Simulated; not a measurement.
**Formation energy of AcTe (CsCl-type structure)**

Level of theory: DFT, PBE, scalar-relativistic, no spin polarisation; plane waves to 600 eV with PAW datasets, Γ-centred 10×10×10 mesh, 0.05 eV Gaussian smearing; PAW files: the program's generated set soft_2.

The structure was built from a prototype; whether the compound forms in it isn't claimed.

Symmetry: Pm-3m, No. 221, cubic system. The conventional cell has a = 4.068 Å, b = 4.068 Å, c = 4.068 Å, α = 90.00°, β = 90.00°, γ = 90.00°. Ac (site symmetry m-3m) has 8 Te at 3.52 Å as nearest neighbours. Around Te (site symmetry m-3m) lie 8 Ac at 3.52 Å. (Neighbours are counted to 15 % beyond the shortest distance.)

The elements were computed in their standard states with the same datasets, cutoff and functional (metals past bismuth relaxed, though not below 94.5 % of their measured volumes, the rest of the way estimated from pressure and bulk modulus). Absolute energies hang on the potentials; compare differences alone.

Energy of the relaxed cell (2 atoms, smearing extrapolated to zero): -23017.326 eV. Elements, in eV/atom: Ac -16034.583, Te -6979.959.

Problem. What is the formation energy?

Solution. [-23017.326 − (1 × -16034.583 + 1 × -6979.959)] / 2 = -1.39 eV/atom, or -134 kJ per mole of atoms.

The value is for 0 K, without zero-point energy. A negative value shows stability against the elements alone, not against other compounds or structures.

With 37 valence electrons in the calculation's cell and no magnetic order, the bands, two electrons each, can't all be full or empty: band theory demands a metal. A formal count (Ac³⁺, Te²⁻) leaves 1 electron a formula unit beyond the anions' closed shells. It goes into the bands above the anion p states, which fits the metal found.

For elements this heavy, spin–orbit coupling would shift levels and gaps; it isn't included here. Spin polarisation wasn't tried.

Cost: 8 of the runs behind this (PBE single point; inputs of 2 atoms) took 14 to 66 s of wall time each (median 16 s), on 2 threads (processor not recorded). The program was a development build.
